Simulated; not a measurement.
**Data sheet: Si₂MoN₄ (DFT)**

Si$_{2}$MoN$_{4}$:
```
Si2MoN4
1.0
    2.88715     0.00000     0.00000
   -1.44357     2.50034     0.00000
    0.00000     0.00000    20.82811
Mo N Si
2 8 4
Direct
  0.33333   0.66667   0.25000
  0.66667   0.33333   0.75000
  0.66667   0.33333   0.30967
  0.33333   0.66667   0.80967
  0.33333   0.66667   0.69033
  0.66667   0.33333   0.19033
  0.00000   0.00000   0.41660
  0.00000   0.00000   0.91660
  0.00000   0.00000   0.58340
  0.00000   0.00000   0.08340
  0.66667   0.33333   0.39286
  0.33333   0.66667   0.89286
  0.33333   0.66667   0.60714
  0.66667   0.33333   0.10714
```

Space group P6_3/mmc (No. 194); conventional cell a = b = 2.887 Å, c = 20.828 Å, α = β = 90.00°, γ = 120.00°.

Method: r²SCAN+D4 (plane waves, PAW). Geometry: relaxed at this level of theory. Other levels are named where they apply.

Cell and energy:

```yaml
volume_per_atom: 10.74 Å³
density: 4.60 g/cm³
Formation energy from the elements (no fitted shifts): -1.13 eV/atom
```

Electronic structure:

```yaml
band_gap: 1.84 eV (indirect)
valence_band_maximum: at Γ
conduction_band_minimum: on the H–K line, 6 % of the way from H (4 equivalent valleys)
smallest_direct_gap_on_the_standard_path: 2.23 eV
hole_effective_mass: 1.1, 1.1, 1.4 mₑ (principal values)
Hole effective mass with spin–orbit coupling: 1.1, 1.1, 1.4 mₑ (principal values)
HSE06 gap on the r²SCAN+D4 cell: 2.32 eV
Gap with spin–orbit coupling: 1.84 eV
```

Magnetism:

```yaml
magnetic_order: non-magnetic (starting moments vanished)
```

Charges:

```yaml
bader_charges: Mo +1.78, N -2.38 to -1.70, Si +3.18 e
```

The start of the workflow was typed in or built on a structure type; neither database checked (COD, Materials Project) lists it. Whether it is the stable phase at ambient conditions was not checked. The r²SCAN+D4 relaxation kept the symmetry of its start; whether a distortion lowers the energy is not shown. The workflow began spin-polarised and lost its moments. The references are the lowest solids computed at this level, not always the standard phases (solids in place of the gases). Scalar-relativistic: spin–orbit coupling is off unless named, which matters more the heavier the elements.

Potentials: the earlier of the program's two PAW sets. The files were generated under PBE; for other functionals the program regenerates the frozen cores, and for LDA and PBEsol the local potential too.
